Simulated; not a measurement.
The cell whose phonons are given is a generated cell of Be: the first start was made by placing the elements on the sites of a structure type, and the end was not matched to a known phase here, so it may be hypothetical. Known forms of Be include space group No. 194.

Phonons of a relaxed structure of Be by density-functional perturbation theory (low response-accuracy setting, no LO–TO term) at Γ and zone-boundary points with q components 0 or ½ of the primitive reciprocal vectors. Computed with r2SCAN (plane waves to 500 eV, PAW, scalar-relativistic). Γ-centred k-mesh 26×26×20, Fermi–Dirac smearing 0.05 eV. The values are rounded to 5 cm⁻¹; in metals and narrow-gap cells they move by 10 % and more with mesh and smearing.

```xyz
1
Lattice="2.1460 0.0000 0.0000 -1.0730 1.8585 0.0000 0.0000 0.0000 2.4456" Properties=species:S:1:pos:R:3 pbc="T T T"
Be     0.0000     0.0000     0.0000
```

Space group P6/mmm (No. 191), AFLOW prototype A_hP1_191_a (A_f, as in Sn).

```
q            wavenumbers (cm⁻¹; i marks imaginary)
-----------  -------------------------------------
Γ                                           0 (×3)
M (½, 0, 0)                         290i, 545, 745
A (0, 0, ½)                         265i (×2), 425
L (½, 0, ½)                          375, 525, 745
```

It is dynamically unstable: imaginary modes at M (½, 0, 0) (290i cm⁻¹), A (0, 0, ½) (265i cm⁻¹).

Following the mode at M (½, 0, 0): The pattern moves Be by 1.00 (largest amplitude of each element, relative to the largest of all) and lowers the symmetry to Pmmn (No. 59) in a cell of 2 atoms. On relaxation it does not go back: it reaches Fm-3m (No. 225), fcc (Cu type), 0.46 eV/atom below the parent; volume -19.3 %.

Space group Fm-3m (No. 225); a = 3.158 Å, b = 3.158 Å, c = 3.158 Å, α = 90.00°, β = 90.00°, γ = 90.00°

| atom | site | symmetry | x | y | z |
|---|---|---|---|---|---|
| Be | 4a | m-3m | 0.0000 | 0.0000 | 0.0000 |
(The calculation used a cell of 1 atom; values per cell refer to that cell.)

Following the mode at A (0, 0, ½) (one member of a degenerate set): The pattern moves Be by 1.00 (largest amplitude of each element, relative to the largest of all) and lowers the symmetry to Cmcm (No. 63) in a cell of 2 atoms. On relaxation it does not go back: it reaches P6₃/mmc (No. 194), hcp (Mg type), 0.55 eV/atom below the parent; volume -19.0 %.

```cif
data_Be2
_chemical_formula_sum 'Be2'
_space_group_name_H-M_alt 'P63/mmc'
_space_group_IT_number 194
_space_group_name_Hall '-P 6c 2c'
_cell_length_a 2.26320
_cell_length_b 2.26320
_cell_length_c 3.56320
_cell_angle_alpha 90.000
_cell_angle_beta 90.000
_cell_angle_gamma 120.000
loop_
_atom_site_label
_atom_site_type_symbol
_atom_site_symmetry_multiplicity
_atom_site_Wyckoff_symbol
_atom_site_fract_x
_atom_site_fract_y
_atom_site_fract_z
_atom_site_occupancy
Be1 Be 2 c 0.33333 0.66667 0.25000 1
```

No spin polarisation in the result.
